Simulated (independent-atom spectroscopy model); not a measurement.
**Angle-resolved photoemission from 2.4 nm VO₂ on SiC**

Simulated: angle-resolved photoelectron peak ratio of a uniform film on a substrate, with effective attenuation lengths from TPP-2M inelastic mean free paths (nominal band gaps) corrected for elastic scattering by the single-scattering albedo, Dirac-Hartree-Slater cross sections, magic-angle geometry in the dipole approximation. Angles are from the surface normal. Film VO₂ (4.11 g/cm³) on SiC (3.21 g/cm³), photon energy 1253.6 eV, peaks V 2p3/2 (film) and C 1s (substrate).

Attenuation lengths: 1.40 nm for the film peak in the film, 1.76 nm for the substrate peak in the film and 1.93 nm in the substrate.

The ratio is R = R∞·[1 − exp(−d/(L_f cos θ))]/exp(−d/(L_s cos θ)), with L_f and L_s the first two lengths and R∞ = 2.797 the ratio of the bulk signals, which holds the third.

| emission angle (°) | film/substrate ratio |
| --- | --- |
| 0 | 8.95 |
| 10 | 9.19 |
| 20 | 9.99 |
| 30 | 11.6 |
| 40 | 14.8 |
| 45 | 17.5 |
| 50 | 21.7 |
| 55 | 28.6 |
